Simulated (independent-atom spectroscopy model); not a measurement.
X-ray reflectivity of AlAs / WO₃ / Rh / SnO₂ / Al₂O₃

Model calculation of the specular X-ray reflectivity by Parratt recursion with Névot-Croce roughness and Henke factors; no beam divergence or background; θ is the grazing angle of incidence, not 2θ. Photon energy 8047.8 eV; layers from the top.

```
layer  density (g/cm³)  thickness (nm)  roughness of its top (nm)
 AlAs             3.62            12.7                       0.12
  WO₃             6.77            2.98                       0.45
   Rh            10.95            21.2                       0.75
 SnO₂              6.3            7.13                       0.15
Al₂O₃             3.95       substrate                       0.15
```

| θ (°) | log₁₀ R |
| --- | --- |
| 0.07 | -0.01 |
| 0.09 | -0.01 |
| 0.11 | -0.01 |
| 0.13 | -0.01 |
| 0.15 | -0.02 |
| 0.17 | -0.02 |
| 0.19 | -0.02 |
| 0.21 | -0.03 |
| 0.23 | -0.04 |
| 0.25 | -0.05 |
| 0.27 | -0.07 |
| 0.29 | -0.10 |
| 0.31 | -0.15 |
| 0.33 | -0.23 |
| 0.35 | -0.28 |
| 0.37 | -0.25 |
| 0.39 | -0.21 |
| 0.41 | -0.22 |
| 0.43 | -0.27 |
| 0.45 | -0.43 |
| 0.47 | -0.85 |
| 0.49 | -1.48 |
| 0.51 | -1.64 |
| 0.53 | -1.66 |
| 0.55 | -1.65 |
| 0.57 | -1.67 |
| 0.59 | -1.92 |
| 0.61 | -2.52 |
| 0.63 | -2.22 |
| 0.65 | -1.80 |
| 0.67 | -1.74 |
| 0.69 | -1.97 |
| 0.71 | -2.64 |
| 0.73 | -3.59 |
| 0.75 | -2.65 |
| 0.77 | -2.57 |
| 0.79 | -3.01 |
| 0.81 | -3.71 |
| 0.83 | -2.77 |
| 0.85 | -2.46 |
| 0.87 | -2.47 |
| 0.89 | -2.74 |
| 0.91 | -3.38 |
| 0.93 | -4.22 |
| 0.95 | -3.49 |
| 0.97 | -3.31 |
| 0.99 | -3.49 |
| 1.01 | -4.17 |
| 1.03 | -4.55 |
| 1.05 | -3.45 |

The reflectivity stays below one half from 0.45° on. Away from its ends the grid shows 6 minima deeper than 0.02 in log₁₀ R, and log₁₀ R is -3.4 at 1.05°.
